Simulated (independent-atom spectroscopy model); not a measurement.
## MoH₈N₂O₄: core-loss edges

Material: MoH₈N₂O₄, density 2.192 g/cm³ (from a DFT-relaxed cell). Simulated for a thin specimen: atoms × partial cross section (first Born approximation, Dirac-Hartree-Slater continuum), single scattering, no white lines or giant resonances. Listed are K, p, d and f edges from 35 to 3200 eV; where a pair is split by more than 0.35 of the window only the lower edge is given, and overlap of windows is ignored.

Conditions: 80 keV beam, collection semi-angle 10 mrad, window 100 eV.

```
edge (eV)  assignment  relative intensity  cross section (b)
       36     Mo N2,3               100.0             150000
      228     Mo M4,5                21.4              32100
      394     Mo M2,3                 2.1               3150
      402         N K                 3.7               2790
      532         O K                 3.7               1390
```

No peak is listed for H: its lines are not excited, lie outside the range or fall under the cut.
